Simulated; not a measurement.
K2BrCl as one 4-atom ordering (R-3m) on the rocksalt lattice, relaxed with r2SCAN, was run under altered settings. All numbers are computed, without spin polarisation but where a row says otherwise.

```
CELL_PARAMETERS angstrom
2.27949 1.31606 7.45510
-2.27949 1.31606 7.45510
0.00000 -2.63213 7.45510
ATOMIC_POSITIONS crystal
Cl 0.00000 0.00000 0.00000
Br 0.50000 0.50000 0.50000
K 0.25402 0.25402 0.25402
K 0.74598 0.74598 0.74598
```

The base run's other keys:
```yaml
kpoints:
  mp_grid: { grid: [4, 4, 4] }
hamiltonian:
  xc: r2scan
scf:
  occupations: { method: fixed }
  n_extra_bands: 5
```

It takes 6 iterations with 3381 plane waves at 500 eV and 13 k points, and leaves a mean stress of 0.00 GPa. The gap over this mesh is 5.207 eV.

Outcomes, with energy and stress as changes against the base:
```tsv
setting	outcome	ΔF (meV/atom)	Δ mean stress (GPa)	gap on the mesh (eV)	iterations
kpoints.mp_grid.grid: [2, 2, 2]	converged	+19.9	+0.20	5.181	6
scf.occupations: fermi_dirac 0.001	converged	0.0	0.00	5.207	6
kpoints.mp_grid.grid: [0, 4, 4]	refused	–	–	–	–
basis.ecutwfc: 120	converged, warned	+9356	-0.86	5.352	7
basis.xc_grid: 1	converged	0.0	0.00	5.207	6
scf.occupations: gaussian 0.05	converged	0.0	0.00	5.207	6
hamiltonian.dispersion: rvv10	converged	–	-0.53	5.104	6
scf.convergence.dr2_threshold: 0.0001	converged, warned	0.0	0.0	5.207	6
kpoints.mp_grid.grid: [5, 5, 5]	converged	-0.1	0.00	5.208	6
scf.n_extra_bands: 24	converged	0.0	0.00	5.207	6
kpoints.mp_grid.shift: [0.5, 0.5, 0.5]	converged	0.0	0.00	5.314	6
hamiltonian.xc: pbesol (cutoff then 420 eV)	converged	–	-0.40	4.436	6
hamiltonian.xc: b3pw	refused	–	–	–	–
```
A dash marks a value that wasn't obtained or can't be compared. Stress is positive in compression.

- kpoints.mp_grid.grid: [2, 2, 2]. The free energy moves by +19.9 meV an atom, the mean stress by +0.20 GPa and the gap on the mesh by -0.026 eV (to 5.181). The mesh is too coarse.
- kpoints.mp_grid.grid: [0, 4, 4]. The input is refused before any iteration. Error: invalid value for `kpoints.mp_grid.grid`: each dimension must be in 1..=255
- basis.ecutwfc: 120. 391 plane waves in place of 3381. The free energy moves by +9356 meV an atom, the mean stress by -0.86 GPa and the gap on the mesh by +0.145 eV (to 5.352). The basis is too small: these are errors of the cutoff. Warned: cutoff below recommended.
- hamiltonian.dispersion: rvv10. The mean stress moves by -0.53 GPa and the gap on the mesh by -0.104 eV (to 5.104).
- scf.convergence.dr2_threshold: 0.0001. It converges in 6 iterations, as the base does. Even so loose a threshold leaves the results unchanged here, which can't be counted on. Warned: force scf threshold loose, stress scf threshold loose.
- hamiltonian.xc: pbesol. The cutoff follows the functional, from 500 to 420 eV. The mean stress moves by -0.40 GPa and the gap on the mesh by -0.772 eV (to 4.436). It's another functional on the same cell, so totals aren't comparable.
- hamiltonian.xc: b3pw. The input is refused before any iteration. Error: YAML parse error: line 14 column 7: hamiltonian.xc: unknown variant `b3pw`, expected one of […]

Within 1 meV an atom, 0.1 GPa and 0.005 eV of the base stay: scf.occupations: fermi_dirac 0.001; basis.xc_grid: 1; scf.occupations: gaussian 0.05; scf.convergence.dr2_threshold: 0.0001; kpoints.mp_grid.grid: [5, 5, 5]; scf.n_extra_bands: 24.

Spin-orbit coupling is left out.

Run times: 12 of the runs behind this (inputs of 4 atoms) took 2.3 to 18 s of wall time each (median 6.8 s), on 4 threads (processor not recorded). Among them: r2SCAN single point, 8.4 s. Launch command: `dft run input.yaml --threads 4 --pin off --max-ram 3686MiB --backend cpu --events-out ev --progress --plain --runs-dir out`. The program was a development build.
